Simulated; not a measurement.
Geometry optimisation: input, command and trajectory.

```yaml
crystal:
  lattice:
    - [0.0, 2.337617377, 2.337617377]
    - [2.337617377, 0.0, 2.337617377]
    - [2.337617377, 2.337617377, 0.0]
  atoms:
    - { symbol: V, position: [0.0, 0.0, 0.0] }
    - { symbol: Co, position: [0.75, 0.75, 0.75] }
basis:
  ecutwfc: 420
kpoints:
  mp_grid: { grid: [6, 6, 6] }
hamiltonian:
  xc: pbe
scf:
  occupations: { method: gaussian, width: 0.1 }
  lower_state_search: "off"
output:
  forces: true
  stress: true
  eigenvalues: true
relax:
  adjacent_minimum: "off"
  f_tol: 0.04
  max_steps: 70
  cell: { stress_tol: 0.4 }
```

```bash
dft run input.yaml --threads 1 --pin off --max-ram 2560MiB --backend cpu --events-out ev --progress --plain --runs-dir out
```

The calculation used an electronic-structure code, DFT PBE, scalar-relativistic, plane waves, PAW.

Of 8 frames 8 are shown, positions in Å and forces in eV/Å; the SCF threshold varies from step to step. Steps run on the plane waves of an earlier cell, with a Pulay correction in the pressure. The basis is chosen afresh for the last frame, the zero of the energies, and at times for earlier ones too; energy and pressure step there, also at an unchanged geometry. Here that happened at step 5 (-21 meV/atom, 2.7 GPa); the frames before carry an error of that size. Spin polarisation was left out; whether the Co atoms would carry moments isn't shown by this run.

```xyz
2
Lattice="0.0000 2.3376 2.3376 2.3376 0.0000 2.3376 2.3376 2.3376 0.0000" Properties=species:S:1:pos:R:3:forces:R:3 pbc="T T T" step=1 free_energy_over_end_meV_per_atom=527.04 pressure_GPa=54.78
V     0.0000    0.0000    0.0000    0.0000    0.0000    0.0000
Co    3.5064    3.5064    3.5064    0.0000    0.0000    0.0000
2
Lattice="0.0000 2.4516 2.4516 2.4516 0.0000 2.4516 2.4516 2.4516 0.0000" Properties=species:S:1:pos:R:3:forces:R:3 pbc="T T T" step=2 free_energy_over_end_meV_per_atom=105.21 pressure_GPa=18.06
V     0.0000    0.0000    0.0000    0.0000    0.0000    0.0000
Co    3.6774    3.6774    3.6774    0.0000    0.0000    0.0000
2
Lattice="0.0000 2.5164 2.5164 2.5164 0.0000 2.5164 2.5164 2.5164 0.0000" Properties=species:S:1:pos:R:3:forces:R:3 pbc="T T T" step=3 free_energy_over_end_meV_per_atom=27.81 pressure_GPa=3.53
V     0.0000    0.0000    0.0000    0.0000    0.0000    0.0000
Co    3.7746    3.7746    3.7746    0.0000    0.0000    0.0000
2
Lattice="0.0000 2.5332 2.5332 2.5332 0.0000 2.5332 2.5332 2.5332 0.0000" Properties=species:S:1:pos:R:3:forces:R:3 pbc="T T T" step=4 free_energy_over_end_meV_per_atom=24.33 pressure_GPa=0.22
V     0.0000    0.0000    0.0000    0.0000    0.0000    0.0000
Co    3.7998    3.7998    3.7998    0.0000    0.0000    0.0000
2
Lattice="0.0000 2.5332 2.5332 2.5332 0.0000 2.5332 2.5332 2.5332 0.0000" Properties=species:S:1:pos:R:3:forces:R:3 pbc="T T T" step=5 free_energy_over_end_meV_per_atom=3.42 pressure_GPa=2.93
V     0.0000    0.0000    0.0000    0.0000    0.0000    0.0000
Co    3.7998    3.7998    3.7998    0.0000    0.0000    0.0000
2
Lattice="0.0000 2.5483 2.5483 2.5483 0.0000 2.5483 2.5483 2.5483 0.0000" Properties=species:S:1:pos:R:3:forces:R:3 pbc="T T T" step=6 free_energy_over_end_meV_per_atom=0.35 pressure_GPa=0.68
V     0.0000    0.0000    0.0000    0.0000    0.0000    0.0000
Co    3.8225    3.8225    3.8225    0.0000    0.0000    0.0000
2
Lattice="0.0000 2.5529 2.5529 2.5529 0.0000 2.5529 2.5529 2.5529 0.0000" Properties=species:S:1:pos:R:3:forces:R:3 pbc="T T T" step=7 free_energy_over_end_meV_per_atom=0.23 pressure_GPa=0.02
V     0.0000    0.0000    0.0000    0.0000    0.0000    0.0000
Co    3.8294    3.8294    3.8294    0.0000    0.0000    0.0000
2
Lattice="0.0000 2.5529 2.5529 2.5529 0.0000 2.5529 2.5529 2.5529 0.0000" Properties=species:S:1:pos:R:3:forces:R:3 pbc="T T T" step=8 free_energy_over_end_meV_per_atom=0.00 pressure_GPa=0.00
V     0.0000    0.0000    0.0000    0.0000    0.0000    0.0000
Co    3.8294    3.8294    3.8294    0.0000    0.0000    0.0000
```

The start puts this composition into another compound's structure type, which needn't suit it. The cell swells from 12.8 to 16.6 Å³ an atom, so the end can be far from any stable crystal. At the end the space group is F-43m (tolerance 0.05 Å).

The run took 13 s on 1 thread of Intel(R) Xeon(R) Platinum 8375C CPU @ 2.90GHz (Ice Lake), with other jobs on the host, peak memory 0.38 GiB.

The k mesh is coarse.